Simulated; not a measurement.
Relaxed YN (rock salt):

```
YN
1.0
    0.00000     2.42808     2.42808
    2.42808     0.00000     2.42808
    2.42808     2.42808     0.00000
Y N
1 1
Cartesian
  0.00000   0.00000   0.00000
  2.42808   2.42808   2.42808
```

The atoms are displaced by Q × the pattern below (from a DFPT mode at Γ, largest move 1; Q in Å), at fixed cell. It is one choice among 3 degenerate patterns.

| atom | x | y | z |
|---|---|---|---|
| Y1 | 0.000 | 0.000 | -0.158 |
| N2 | 0.000 | 0.000 | 1.000 |

Method: PBEsol (plane waves to 420 eV, PAW, scalar-relativistic). k mesh 12×12×12 (Γ-centred), Fermi-Dirac smearing 0.05 eV. The relaxation of YN began in P3_121 and ended in this group. YN is run without spin polarisation. YN was relaxed with its symmetry unable to fall.

At one point of the scan the forces (eV/Å) are:

```
atom     Fx     Fy      Fz
----  -----  -----  ------
Y1    0.000  0.000   2.040
N2    0.000  0.000  -2.040
```

### Question
Which point is it?
(A) Q = 0.093 Å
(B) Q = 0.140 Å
(C) Q = 0.233 Å
(D) Q = 0.280 Å

### Answer
D, Q = 0.280 Å

(For displaced atoms, the force is minus the slope of the energy, and its curvature is a force constant, which sets phonon frequencies.)
